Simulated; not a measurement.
An input:

Input:
```yaml
crystal:
  lattice:
    - [4.3597853133, 0.0, 0.0]
    - [-2.1798926567, 3.7756848364, 0.0]
    - [0.0, 0.0, 7.140321]
  atoms:
    - { symbol: Cd, position: [0.6666666667, 0.3333333333, 0.0] }
    - { symbol: Cd, position: [0.3333333333, 0.6666666667, 0.5] }
    - { symbol: Se, position: [0.6666666667, 0.3333333333, 0.6252] }
    - { symbol: Se, position: [0.3333333333, 0.6666666667, 0.1252] }
kpoints:
  mp_grid: { grid: [6, 6, 4] }
basis: { xc_grid: 2 }
hamiltonian:
  xc: pbe
  pseudopotentials: { kind: paw }
scf:
  occupations: { method: gaussian, width: 0.05 }
relax:
  f_tol: 0.02
  max_steps: 150
  cell: {}
output: { eigenvalues: true }
```

**Question.** How many symmetry operations and irreducible k-points will the run report?

**Answer.** 12 operations, 21 of 144 k-points.

**Question.** With a cutoff of 420 eV, how many plane waves at Γ?

**Answer.** 2297.

It took roughly 40 core-seconds on shared server cores.

Space group P6_3mc (wurtzite). The PBE relaxation kept the symmetry of its start.

Potentials: the later of the program's two PAW sets.

The program is a plane-wave DFT code.
